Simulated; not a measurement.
V3Si:
```
V3Si
1.0
    0.00000     2.93052     2.93052
    2.93052     0.00000     2.93052
    2.93052     2.93052     0.00000
Si V
1 3
Cartesian
  0.00000   0.00000   0.00000
  2.93052   2.93052   2.93052
  1.46526   1.46526   1.46526
  4.39578   4.39578   4.39578
```
Starting moments (μB, in the order of the atoms Si V V V): 0.0 -0.1 0.2 0.2.

Relaxed with PBEsol. Special points in fractions of this cell's reciprocal vectors: Γ (0.000, 0.000, 0.000); X (0.500, 0.000, 0.500); U (0.625, 0.250, 0.625); K (0.375, 0.375, 0.750); L (0.500, 0.500, 0.500); W (0.500, 0.250, 0.750).

**Question.** List the band energies nearest the Fermi level at these points for plane-wave PAW PBEsol.

**Answer.** In eV from the Fermi level; about four levels below and three above (degenerate sets whole), none deeper than 8.9 eV; points with the same levels are listed once.

| k | below | above |
|---|---|---|
| Γ ↑ | -3.06 -3.06 -0.80 -0.80 -0.80 | 1.59 1.59 1.59 |
| X ↑ | -2.26 -2.26 -1.18 -1.16 -1.16 | 0.28 0.59 0.59 |
| U ↑ | -1.33 -0.80 -0.57 -0.02 | 0.16 0.66 1.37 |
| L ↑ | -1.35 -1.35 -1.35 -0.93 -0.93 | 0.08 0.10 0.10 |
| W ↑ | -1.33 -1.33 -0.91 -0.33 -0.33 | 0.17 0.77 1.64 |
| Γ ↓ | -2.99 -2.99 -0.78 -0.78 -0.78 | 1.74 1.74 1.74 |
| X ↓ | -2.21 -2.21 -1.09 -1.09 -1.06 | 0.26 0.72 0.72 |
| U ↓ | -1.37 -1.26 -0.74 -0.46 | 0.08 0.27 0.80 |
| L ↓ | -1.29 -1.29 -1.28 -0.83 -0.83 | 0.20 0.24 0.24 |
| W ↓ | -1.26 -1.26 -0.85 -0.21 -0.21 | 0.26 0.92 1.65 |

Space group Fm-3m. The cell is a constructed one: a structure type filled with these elements; neither database checked (COD, Materials Project) lists it. COD files the formula under space group No. 223, so this cell is another polymorph or a model. Whether it is the stable phase at ambient conditions was not checked. The PBEsol relaxation kept the symmetry of its start; whether a distortion lowers the energy is not shown. Magnetic state: ferromagnetic, the only order run, not a proven ground state. Point labels and valley counts follow the cell and symmetry of the run, lower than the named group.

Potentials: the earlier of the program's two PAW sets. The files were generated under PBE; for other functionals the program regenerates the frozen cores, and for LDA and PBEsol the local potential too.
